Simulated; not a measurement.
**What moves the field gradients of RbMgAlF6?**

Cell of run 1: a Materials Project structure (computed, not necessarily an observed phase), taken as it stands.

```cif
data_RbMgAlF6
_symmetry_space_group_name_H-M 'Imma'
_symmetry_Int_Tables_number 74
_cell_length_a 7.1107
_cell_length_b 7.2210
_cell_length_c 10.1081
_cell_angle_alpha 90.000
_cell_angle_beta 90.000
_cell_angle_gamma 90.000
loop_
_atom_site_label
_atom_site_type_symbol
_atom_site_symmetry_multiplicity
_atom_site_Wyckoff_symbol
_atom_site_fract_x
_atom_site_fract_y
_atom_site_fract_z
Rb Rb 4 e 0.5000 0.2500 0.3691
Mg Mg 4 b 0.0000 0.0000 0.5000
Al Al 4 d 0.2500 0.7500 0.2500
F7 F 4 e 0.5000 0.7500 0.3027
F8 F 4 e 0.0000 0.2500 0.4189
F9 F 16 j 0.7052 0.9284 0.1282
```

One atom of each set is listed; the run and its k-mesh use a cell of 18 atoms with edges of 7.16, 7.16, 7.16 Å.

All runs are DFT with the program (plane waves and PAW, scalar-relativistic unless spin–orbit coupling is named, Γ-centred meshes, Fermi–Dirac smearing where given) in this cell.

Run 1: PBE, atoms as given; 420 eV, 5×5×5 k-points, smearing 0.02 eV.
Run 2: r2SCAN, atoms as given; 500 eV, 5×5×5 k-points, smearing 0.02 eV.
Run 3: PBEsol, atoms as given; 420 eV, 5×5×5 k-points, smearing 0.02 eV.

```csv
run,Mg V_zz (η),Al V_zz (η),F7 V_zz (η),F8 V_zz (η),F9 V_zz (η)
1,-1.03 (0.18),1.56 (0.01),10.11 (0.24),3.49 (0.65),7.39 (0.35)
2,?,?,?,?,?
3,-0.99 (0.15),1.55 (0.02),10.13 (0.24),3.53 (0.66),7.39 (0.35)
```

V_zz in 10²¹ V/m²; 5 of the 6 sets of like atoms are followed.

Question: Estimate the row of run 2.

Answer: Mg: -1.04 (0.18); Al: 1.52 (0.00); F7: 9.97 (0.24); F8: 3.31 (0.62); F9: 7.23 (0.35). It lies nearest to run 1, from whose tensors on these sites it differs by 0.19 at most (largest principal value of the difference, on F8).

With these PAW files V_zz is typically within 2 to 3 % of all-electron values, but misses above 10 % occur on Al.

Cost: 3 timed runs behind this (inputs of 18 atoms) took 43 to 88 s of wall time each, on one thread of Intel Xeon Platinum 8488C (Sapphire Rapids). Launch command: `dft run input.yaml --threads 1 --pin off --max-ram 2560MiB --backend cpu --events-out ev --progress --plain --runs-dir out`. The hosts were shared, so the times are rough. The program was a development build.
